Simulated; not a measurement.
**PbSe with Na replacing Pb: gradients before and after relaxing the atoms**

Start: a supercell of PbSe (rock salt type, Fm-3m) built from an entry of the Crystallography Open Database (COD), with all atoms left at the host's positions.

```
Na Pb Se
1.0
     0.00000    9.18195    9.18195
     9.18195    0.00000    9.18195
     9.18195    9.18195    0.00000
Na Pb Se
1 26 27
Direct
  0.00000 0.00000 0.00000
  0.00000 0.00000 0.33333
  0.00000 0.00000 0.66667
  0.00000 0.33333 0.00000
  0.00000 0.33333 0.33333
  0.00000 0.33333 0.66667
  0.00000 0.66667 0.00000
  0.00000 0.66667 0.33333
  0.00000 0.66667 0.66667
  0.33333 0.00000 0.00000
  0.33333 0.00000 0.33333
  0.33333 0.00000 0.66667
  0.33333 0.33333 0.00000
  0.33333 0.33333 0.33333
  0.33333 0.33333 0.66667
  0.33333 0.66667 0.00000
  0.33333 0.66667 0.33333
  0.33333 0.66667 0.66667
  0.66667 0.00000 0.00000
  0.66667 0.00000 0.33333
  0.66667 0.00000 0.66667
  0.66667 0.33333 0.00000
  0.66667 0.33333 0.33333
  0.66667 0.33333 0.66667
  0.66667 0.66667 0.00000
  0.66667 0.66667 0.33333
  0.66667 0.66667 0.66667
  0.16667 0.16667 0.16667
  0.16667 0.16667 0.50000
  0.16667 0.16667 0.83333
  0.16667 0.50000 0.16667
  0.16667 0.50000 0.50000
  0.16667 0.50000 0.83333
  0.16667 0.83333 0.16667
  0.16667 0.83333 0.50000
  0.16667 0.83333 0.83333
  0.50000 0.16667 0.16667
  0.50000 0.16667 0.50000
  0.50000 0.16667 0.83333
  0.50000 0.50000 0.16667
  0.50000 0.50000 0.50000
  0.50000 0.50000 0.83333
  0.50000 0.83333 0.16667
  0.50000 0.83333 0.50000
  0.50000 0.83333 0.83333
  0.83333 0.16667 0.16667
  0.83333 0.16667 0.50000
  0.83333 0.16667 0.83333
  0.83333 0.50000 0.16667
  0.83333 0.50000 0.50000
  0.83333 0.50000 0.83333
  0.83333 0.83333 0.16667
  0.83333 0.83333 0.50000
  0.83333 0.83333 0.83333
```

Atoms are numbered from 1 in the order listed; like atoms form one site, named after its first atom.

Method: Kohn–Sham DFT, PBE, plane waves and PAW, scalar-relativistic, 420 eV cutoff, Γ-centred 2×2×2 k-points, Fermi–Dirac smearing 0.01 eV, cell charge -1.

The largest force at the start is 0.19 eV/Å. Relaxing the ions at fixed cell moves them by 0.038 Å at most (atom 2, Pb) and 0.021 Å rms.

```csv
site,atom,moved (Å),first shell before,first shell after,V_zz before (10²¹ V/m²),η before
Na,1,0.000,6 Se at 3.06 Å,6 Se at 3.05 Å,0.00,–
Pb2,2,0.038,6 Se at 3.06 Å,6 Se at 3.03–3.08 Å,2.20,0.45
Pb5,5,0.011,6 Se at 3.06 Å,6 Se at 3.05–3.06 Å,<0.005,–
Pb15,15,0.018,6 Se at 3.06 Å,6 Se at 3.06–3.08 Å,-2.73,0.00
Se28,28,0.008,6 Pb at 3.06 Å,6 Pb at 3.06–3.07 Å,-0.11,0.00
Se30,30,0.015,"5 Pb at 3.06 Å, 1 Na at 3.06 Å","5 Pb at 3.03–3.06 Å, 1 Na at 3.05 Å",-7.96,0.00
Se32,32,0.015,6 Pb at 3.06 Å,6 Pb at 3.05–3.08 Å,0.87,0.12
```

Problem. How do the gradients change?

Solution. 

```
site  atom  V_zz after  η after  change of V_zz
  Na     1        0.00        –            0.00
 Pb2     2        1.59     0.50           -0.61
 Pb5     5       0.076     0.00           +0.08
Pb15    15       -1.53     0.00           +1.20
Se28    28        0.49     0.00           +0.60
Se30    30       -8.25     0.00           -0.29
Se32    32       -1.08     0.79               –
```

The largest change of V_zz along a kept axis is on Pb15, from -2.73 to -1.53. In per cent, |V_zz| changes by -44 to -28 on Pb, +4 on Se (all sites that start above 0.5, bar those whose gradient vanishes or changes sign or whose main axis turns by over 40°). V_zz changes sign on Se28 (same axis). On Se32 the largest principal value lies along another axis in the second run, so the two V_zz can't be compared directly. Other sites without a gradient aren't listed.

The defect repeats with the cell of 54 atoms, so it feels its images: sites between two images don't show the values beside a lone defect, and zeros or small values of η there can come from the images' arrangement. A uniform background compensates the cell's charge. Spin–orbit coupling is left out, which by the program's warning shifts gradients at and beside heavy atoms such as Pb by some per cent, and by up to a factor of two. With a gap of 0.4 eV on this mesh, small gradients can still move by 0.1 × 10²¹ V/m² or more as the k-mesh gets denser.
Before: The neighbours have not yet relaxed around the defect (largest force 0.19 eV/Å), so a real crystal will differ.
After: The relaxation keeps the site symmetry m-3m of the start, so the impurity can't leave its site; a start off the site could end lower.

Run times: of two timed runs behind this (inputs of 54 atoms), the shorter took 69 s of wall time and the longer 2 min, on 4 threads of Intel Xeon Platinum 8375C (Ice Lake). Launch command: `dft run input.yaml --threads 4 --pin off --max-ram 10240MiB --backend cpu --events-out ev --progress --plain --runs-dir out`. The machines were shared, so the times are rough. The program was a development build.
